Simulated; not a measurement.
Question: Each is relaxed and computed with DFT-LDA with PAW potentials. Which is the only metal?
(A) GaAs, wurtzite
(B) AlGaN2, P3m1 (Al on 1a, Ga on 1c, N on 1c, N on 1a)
(C) Ga2BiAs, P-4m2 (Ga on 2g, Bi on 1a, As on 1c)
(D) AlAs, wurtzite

Answer: C, Ga2BiAs, P-4m2 (Ga on 2g, Bi on 1a, As on 1c). Ga2BiAs: metal; AlGaN2: gap 3.09 eV (direct); GaAs: gap 0.50 eV (direct); AlAs: gap 1.61 eV (indirect). Not the usual ambient phase: GaAs, wurtzite; AlAs, wurtzite. Standing as an ambient phase not checked: Ga2BiAs, P-4m2 (Ga on 2g, Bi on 1a, As on 1c); AlGaN2, P3m1 (Al on 1a, Ga on 1c, N on 1c, N on 1a). Perhaps ordered models of mixed-site phases: AlGaN2, P3m1 (Al on 1a, Ga on 1c, N on 1c, N on 1a). All cells were relaxed under the symmetry of their starts (and spin orders); stability against distortions was not tested throughout. Spin–orbit coupling is left out wherever it is not named.

Potentials: the later of the program's two PAW sets.
